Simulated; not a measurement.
# InSbO and its competing phases

Computed with DFT PBE, scalar-relativistic, plane waves, PAW. All cells share a 420 eV cutoff and Γ-centred k meshes spaced at most about 0.3 Å⁻¹ (about 0.25 or finer for metals, 2π included). No spin polarisation.

Formation energies are uncorrected and refer to the elements' standard structures at the same level (O₂ as a molecule).

These are static total energies at zero pressure. Spin–orbit coupling, which can matter for Sb, is left out.

The competitors are the elements and 16 reference phases of this chemical system (from databases or known types, among them In2O, In2O3, In2Sb, In3Sb, In3Sb5O12, In5Sb3, InO, InO2), relaxed at the same level; other known phases may be missing.

The candidate was reached from: LiHPd type (P4/mmm).

```
CELL_PARAMETERS angstrom
3.51360 0.00000 0.00000
0.00000 3.51360 0.00000
0.00000 0.00000 4.93455
ATOMIC_POSITIONS crystal
In 0.00000 0.00000 0.00000
Sb 0.50000 0.50000 0.50000
O 0.50000 0.50000 0.00000
```

The lowest competing mixture at this composition:

```json
{"phase": "Sb", "space group": "-", "source": "element", "share of atoms": "0.2222", "ΔE_f (eV/atom)": "-0.0015"}
{"phase": "In2O3", "space group": "Ia-3 (No. 206)", "source": "Materials Project", "share of atoms": "0.5556", "ΔE_f (eV/atom)": "-1.556"}
{"phase": "InSb", "space group": "F-43m (No. 216)", "source": "COD", "share of atoms": "0.2222", "ΔE_f (eV/atom)": "-0.128"}
```

The lowest database cell of Sb (-0.0015) lies slightly below the reference, hence the non-zero entry.

Task: What are the hull's energy here, the candidate's formation energy and its margin?

Result: The hull lies at -0.893 eV/atom, the weighted sum of the last column. The candidate has -0.344 eV/atom, which is 0.55 eV/atom above it. The candidate matches no cell in the subsets of the Crystallography Open Database and the Materials Project at hand. The margin is far too high for a likely synthesis.
